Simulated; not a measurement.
# La$_{3}$Hf: settings compared

Run with:

```bash
dft run input.yaml --threads 1 --pin off --max-ram 2560MiB --backend cpu --events-out ev --progress --plain --runs-dir out
```

Input:

```yaml
crystal:
  lattice:
    - [4.963974, 0.0, 0.0]
    - [0.0, 4.963974, 0.0]
    - [0.0, 0.0, 4.963974]
  atoms:
    - { symbol: Hf, position: [0.0, 0.0, 0.0] }
    - { symbol: La, position: [0.0, 0.5, 0.5] }
    - { symbol: La, position: [0.5, 0.0, 0.5] }
    - { symbol: La, position: [0.5, 0.5, 0.0] }
  symmetry: { tolerance: 0.0003 }
kpoints:
  mp_grid: { grid: [4, 4, 4], shift: [0, 0, 0] }
magnetization:
  spin_polarized: false
scf:
  occupations: { method: methfessel_paxton, width: 0.0342 }
hamiltonian:
  pseudopotentials: { kind: paw }
  xc: pbe
basis:
  ecutwfc: 420
output:
  forces: true
  stress: true
  eigenvalues: true
```

Origin of the cell: a known structure type with other elements, at an estimated volume, so it need not be a known compound.

Output of this run (shortened):

```
Pseudopotentials: kind: paw
Pseudopotential: Hf, paw, valence charge 26, recommended cutoff 420 eV (normal), Hf.paw
Pseudopotential: La, paw, valence charge 11, recommended cutoff 420 eV (normal), La.paw
Functional definition: PBE
  exchange = pbe_x(kappa = kappa, mu = beta*pi^2/3)
  correlation = pbe_c(beta = beta)
Crystal: 4 atoms, lattice volume = 122.317 Å³
Basis set: ecut = 420 eV, 2373 PW (Γ), exchange–correlation on 72×72×72 points (8 copies of the dense FFT grid, shifted against one another)
Bands: 36, of which v1, the nominal top of the filled ones, is band 30 counted from 1 (29 counted from 0)
Symmetry: 48 space group operations
Space group: Pm-3m (ITA 221), of the structure as read, at distance tolerance 1.5e-3 Å
k-points: 10 of 64
[… 4 lines left out …]
Initial density: superposition of atomic densities (neutral atoms: chi_scale 0, normalization atom), corrected by the library's trained network
Functional: x = pbe(κ = 0.804, μ = 0.219515), c = pbe(β = 0.066725)
SCF iter   1: F=—  HF=-34470.874979 eV  Δρ=4.27e-3  dr2=4.85e-2
SCF iter   2: F=—  HF=-34470.868938 eV  S|Δr|=    0.00e0  Δρ=2.24e-3  dr2=9.14e-3  defer=21
SCF iter   3: F=—  HF=-34470.867714 eV  S|Δr|=    0.00e0  Δρ=1.27e-3  dr2=3.25e-3  defer=11
SCF iter   4: F=—  HF=-34470.867280 eV  S|Δr|=    0.00e0  Δρ=3.77e-4  dr2=2.23e-4  defer=11
SCF iter   5: F=—  HF=-34470.867126 eV  S|Δr|=    0.00e0  Δρ=1.32e-4  dr2=2.13e-5  defer=11
SCF iter   6: F=—  HF=-34470.867152 eV  S|Δr|=    0.00e0  Δρ=2.56e-5  dr2=6.14e-7  defer=11
SCF iter   7: F=-34470.867152 eV  HF=-34470.867152 eV  S|Δr|=    0.00e0  Δρ=5.33e-6  dr2=3.29e-8
SCF 1 converged in 7 iterations: F = -34470.867152 eV  dr2 = 3.29e-8
SCF converged after 7 iterations
Stability not checked: this state was not tested for a lower state beside it, because cold or Methfessel-Paxton smearing, or corrected tetrahedra, fill the levels in a way that the test cannot read (fill_not_monotonic; […]
Free energy (F): -34470.867152 eV
Harris-Foulkes:  -34470.867152 eV  (|F-HF|=6.40e-9)
Internal energy: -34470.866414 eV  (E = F + TS)
E sigma→0 (E₀):  -34470.866967 eV
Entropy (-TS):   -0.000738 eV (-0.185 meV/atom)
Fermi energy:    13.793687 eV
--- Per-component energies (eV) ---
  E_band       = -171.813952
  E_kinetic    = 1008.621061
  E_local      = -7826.914716  (includes V_loc(G=0)·N_el)
  E_nonlocal   = -960.119525
  E_hartree    = 3541.816260
  E_xc         = -720.182306
  E_vxc        = -711.785025  (∫ρ·V_xc dr)
  E_paw        = -23175.092089  (= ΣΔE_a)
  E_vpaw       = 1234.758368  (= ΣTr[D̂ρ^β])
  E_aug_tail   = -0.000002  (compensation charges beyond the density's cutoff)
  E_ewald      = -6338.995097
  E_smearing   = -0.000738  (= −TS)
  Σ components = -34470.867152   (vs F -34470.867152, Δ=0.00e0)
--- Forces (eV/Å), atoms counted from 1 ---
  atom   1  Hf    -0.000000     0.000000    -0.000000
  atom   2  La     0.000000    -0.000000     0.000000
  atom   3  La     0.000000    -0.000000     0.000000
  atom   4  La     0.000000     0.000000    -0.000000
  max |Σ_I F_I| component: 0.0 eV/Å
--- Stress (GPa, compression-positive) ---
        2.148233       0.000000       0.000000
       -0.000000       2.148233       0.000000
        0.000000      -0.000000       2.148233
  P = ⅓ Tr σ = 2.1482 GPa (21.482 kbar)
```

The same input was run again with these changes:

1. `basis.xc_grid` default → 4; `hamiltonian.xc` pbe → hf; `scf.n_extra_bands` default → 2
2. `hamiltonian.hubbard` default → { sites: [{ species: Hf, l: d, u_eff: 2.0 }], double_counting: fll }; `basis.xc_grid` default → 1
3. `scf.convergence.dr2_threshold` default → 1.0e-09
4. `basis.ecutrho_ratio` default → 1; `scf.max_iter` default → 50

```tsv
run	end	SCF iterations	P (GPa)	max force component (eV/Å)	moment (μB)	ΔE(σ→0) (meV/atom)
base	converged	7	2.15	0.000	–	0
1	cut by time	114	–	–	–	–
2	converged	10	2.60	0.000	–	–
3	converged	9	2.15	0.000	–	0.00
4	converged	7	2.58	0.000	–	-10.76
```

Energies are compared only where functional, datasets, charge and starting cell are the same.

Not properties of the system: run 4 (a density cutoff below four times the waves').

Caveats of the base run: no moments, though an odd count or open d shells may carry them; no spin-orbit coupling, though heavy elements are present; the k mesh is coarse if the cell is a metal.

Run 4: the cutoff lies below the datasets' advice.

Time of the base run: 3.7 s on 1 thread of Arm Neoverse V1, with other jobs on the host, peak memory 0.39 GiB, from the program's own first density.
